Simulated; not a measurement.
**Data sheet: AlN (DFT)**

AlN:
```yaml
crystal:
  lattice:
    - [0.00000, 2.02266, 2.02266]
    - [2.02266, 0.00000, 2.02266]
    - [2.02266, 2.02266, 0.00000]
  atoms:
    - { symbol: Al, position: [0.00000, 0.00000, 0.00000] }
    - { symbol: N, position: [0.50000, 0.50000, 0.50000] }
```

Space group Fm-3m (No. 225), rock salt; conventional cell a = b = c = 4.0453 Å, α = β = γ = 90.00°.

Method: PBEsol (plane waves, PAW). Structure relaxed to zero pressure with the same functional. Other levels are named where they apply.

### Cell and energy

- Volume per atom: 8.27 Å³
- Density: 4.11 g/cm³
- Formation energy from the elements (no fitted shifts): -1.36 eV/atom

### Electronic structure

- Band gap: 4.55 eV (indirect)
- Valence-band maximum: at Γ
- Conduction-band minimum: at X (3 equivalent valleys)
- Smallest direct gap on the standard path: 5.63 eV
- Electron effective mass: 0.33, 0.33, 0.58 mₑ (principal values)
- Hole effective mass, band 1 of 3 at the edge: 0.91 along [100], 6.1 along [110], 2.1 along [111] (mₑ)
- Hole effective mass, band 2 of 3 at the edge: 0.91 along [100], 0.91 along [110], 2.1 along [111] (mₑ)
- Hole effective mass, band 3 of 3 at the edge: 0.33 along [100], 0.25 along [110], 0.23 along [111] (mₑ)
- HSE06 gap on the PBEsol cell: 6.02 eV

### Mechanics

- Bulk modulus (Birch–Murnaghan fit): 263 GPa
- Pressure derivative B′: 4.0
- Elastic constants (relaxed ions, GPa): C11 = 453, C12 = 167, C44 = 312
- Mechanical stability: stable (all eigenvalues of C positive)
- Hill bulk and shear moduli: 263 and 228 GPa
- Young's modulus: 530 GPa
- Poisson's ratio: 0.16
- Debye temperature from the elastic constants: 1210 K

### Dielectric response

Electronic dielectric constant ε∞ (DFPT): 5.17
Static dielectric constant ε0 (ions relaxed, cell fixed): 18.4
Born charges (a third of the trace): Al +2.97, N -2.97 e

### Phonons

* **Highest zone-centre frequency (without LO–TO term)**: 463 cm⁻¹
* **Zone-centre stability**: no imaginary mode at Γ
* **Dynamical stability on the path**: stable (no imaginary branch)
* **Zero-point energy**: 90.5 meV/atom
* **Vibrational entropy at 300 K**: 10.5 J/(K·mol of atoms)

This is a known high-pressure phase of the composition, computed here at zero pressure and temperature. Symmetry was held in the PBEsol relaxation. The volume moved by -16 % from the start of the relaxation. The references are the lowest solids computed at this level, not always the standard phases (solids in place of the gases).

Potentials: the later of the program's two PAW sets.
